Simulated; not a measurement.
**Energy landscape of ZrRh**

13 relaxations of ZrRh ended in 12 distinct structures. All values below come from PBE (plane waves to 420 eV, PAW, scalar-relativistic).

| # | space group | Pearson | type | E − E(lowest) (eV/atom) | V (Å³/atom) | coordination | runs ending here |
|---|---|---|---|---|---|---|---|
| 1 | Pbam | oP8 | – | 0.00 | 17.84 | – | 1 |
| 2 | Imma | oI16 | – | 0.03 | 18.60 | – | 1 |
| 3 | I4₁/amd | tI16 | AFLOW prototype AB_tI16_141_e_e (B_g, as in BMo) | 0.04 | 18.73 | – | 1 |
| 4 | P6₃/mmc | hP4 | NiAs type | 0.11 | 19.75 | Rh 8, Zr 6+12 | 2 |
| 5 | P2₁3 | cP8 | AFLOW prototype AB_cP8_198_a_a (B20, as in FeSi) | 0.12 | 18.76 | – | 1 |
| 6 | I4₁/amd | tI8 | – | 0.14 | 17.83 | – | 1 |
| 7 | P6₃/mmc | hP8 | AFLOW prototype AB_hP8_194_ad_f (B_i, as in TiAs) | 0.24 | 19.24 | – | 1 |
| 8 | Fm-3m | cF8 | rock salt type | 0.27 | 19.53 | Rh 6 (octahedral), Zr 6 (octahedral)+12 | 1 |
| 9 | Amm2 | oS8 | – | 0.30 | 18.63 | – | 1 |
| 10 | P3₂12 | hP6 | – | 0.52 | 19.82 | – | 1 |
| 11 | C2/m | mS12 | – | 0.80 | 21.81 | – | 1 |
| 12 | P4₂/mmc | tP4 | AFLOW prototype AB_tP4_131_c_e (B17, as in PtS) | 1.09 | 26.12 | – | 1 |

Coordination numbers (neighbours up to the widest gap in distance over summed covalent radii, below 1.35; n+m marks a second, longer set). All are gapless at this level. Pbam, oP8 is the lowest among the structures calculated here.

Space group Pbam (No. 55); a = 4.7453 Å, b = 9.5538 Å, c = 3.1484 Å, α = 90.00°, β = 90.00°, γ = 90.00°

```tsv
atom	site	symmetry	x	y	z
Rh	4h	..m	0.2951	0.3621	0.5000
Zr	4g	..m	0.2797	0.1196	0.0000
```

Probably no minimum, since a slightly shaken restart fell lower: Amm2, oS8 (by 0.30 eV/atom, to Pbam). Each run could gain symmetry but not lose that of its start, so entries can be saddle points. All of these are generated cells (placed on structure types, drawn at random, substituted or restacked) that were not matched to a known phase here. The real structure of this composition may not be among these. Static energies at zero pressure. The runs use different k-meshes, so differences are rounded accordingly. No spin polarisation in the result.
